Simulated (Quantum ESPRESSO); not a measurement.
## ¹¹⁹Sn Mössbauer quadrupole splitting in Cs₂SnF₆

```
Cs2SnF6
1.0
    6.24137     0.00000     0.00000
   -3.12068     5.40518     0.00000
    0.00000     0.00000     5.10408
Cs Sn F
2 1 6
Cartesian
  3.12069   1.80173   3.55200
  0.00000   3.60345   1.55208
  0.00000   0.00000   0.00000
  4.80389   0.82993   1.11024
 -1.68320   4.57525   3.99384
  3.12069   3.74532   1.11024
  0.00000   1.65986   3.99384
  1.43748   0.82993   1.11024
  1.68321   4.57525   3.99384
```
The cell was made here from a computed Materials Project entry: strained by +2 % along the unique axis and by -1 % across it, atoms relaxed (PBE without dispersion, pw.x of a modified build of Quantum ESPRESSO, symmetry kept). The parent is Cs2SnF6 in P-3m1; whether this form has been observed was not checked. Stability against distortions was not tested.

Cores are frozen. Against all-electron runs on small test molecules, this scheme's |Vzz| missed by −6 to +4 % (−29 % in KF) on F. Cs, Sn had no test against all-electron runs. Spin–orbit coupling is left out, a limit on Cs, Sn.

### Question
Which quadrupole splittings follow from a PBE PAW density (pw.x of Quantum ESPRESSO, JTH datasets) with the all-electron reconstruction of Petrilli and co-workers (22.5 Ha, k-mesh 4×4×5 through Γ), with |Q| = 0.132 barn for the excited I = 3/2 Mössbauer level and E_γ = 23.875 keV? Use Δ = ½|eQVzz|(1 + η²/3)^½ c/E_γ, as seen without magnetic splitting.

### Answer
| site | Vzz (10²¹ V/m²) | η | Δ (mm/s) |
|---|---|---|---|
| Sn (atom 3) | 2.36 | 0.00 | 0.20 |
